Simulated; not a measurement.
CoPtO2:
```yaml
crystal:
  lattice:
    - [1.42679, 0.82376, 5.96684]
    - [-1.42679, 0.82376, 5.96684]
    - [0.00000, -1.64751, 5.96684]
  atoms:
    - { symbol: Co, position: [0.50000, 0.50000, 0.50000] }
    - { symbol: Pt, position: [0.00000, 0.00000, 0.00000] }
    - { symbol: O, position: [0.88765, 0.88765, 0.88765] }
    - { symbol: O, position: [0.11235, 0.11235, 0.11235] }
```

Relaxed with PBE. Special points in fractions of this cell's reciprocal vectors: Γ (0.000, 0.000, 0.000); T (0.500, 0.500, 0.500); H2 (0.821, 0.179, 0.500); H0 (0.500, -0.179, 0.179); L (0.500, 0.000, 0.000); S0 (0.340, -0.340, 0.000); S2 (0.660, 0.000, 0.340); F (0.500, 0.000, 0.500).

Question: List the band energies nearest the Fermi level at these points for PBE (plane waves, PAW).

Answer: In eV from the Fermi level; about four levels below and three above (degenerate sets whole), none deeper than 8.9 eV; points with the same levels are listed once.

```tsv
k	below	above
Γ	-1.92 -1.92 -1.61 -1.61 -1.49	1.78 1.78 2.63
T	-1.84 -1.84 -0.89 -0.78 -0.78	1.37 1.37 3.88
H2	-2.31 -1.53 -1.32 -0.99	0.42 1.00 1.52
L	-1.45 -1.26 -1.03 -0.06	0.95 1.23 1.26
S0	-2.32 -1.53 -1.33 -0.97	0.40 1.02 1.49
F	-1.82 -1.25 -1.06 -0.06	0.10 1.67 2.10
```

Space group R-3m. The cell was relaxed with PBE under the symmetry of its start. No spin polarisation was allowed. No Hubbard U is applied. Without spin polarisation and U, an open-shell compound can come out a false metal. Spin–orbit coupling is left out wherever it is not named.

Potentials: the later of the program's two PAW sets.
